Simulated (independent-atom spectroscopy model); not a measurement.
# Microprobe k-ratios of TbSi₂Ru₂

Material: TbSi₂Ru₂, density 8.542 g/cm³ (from a cell in the Crystallography Open Database). k-ratios are calculated against notional pure-element standards by Monte Carlo with 8000 tracks; absorption is included, secondary fluorescence is not, and H to Be give no line.

Input settings:

```yaml
task: "epma"
elements: ["Tb", "Si", "Ru"]
counts: [1, 2, 2]
density: 8.542   # g/cm^3
beam_energy: 25.0   # keV
take_off_angle: 40   # deg
```

Beam 25 keV at normal incidence, take-off angle 40°.

```csv
line,mass share (%),k-ratio,k / mass fraction,escaping fraction,mean depth (nm)
Tb Lα,38.1,0.343,0.90,0.87,400
Si Kα,13.5,0.0642,0.48,0.32,480
Ru Lα,48.4,0.354,0.73,0.52,470
```

Run: 0.82 s of CPU time on 1 thread of Intel(R) Xeon(R) Processor @ 2.60GHz (shared host), peak memory 0.87 GiB. The time includes the standards where they had not yet been cached.
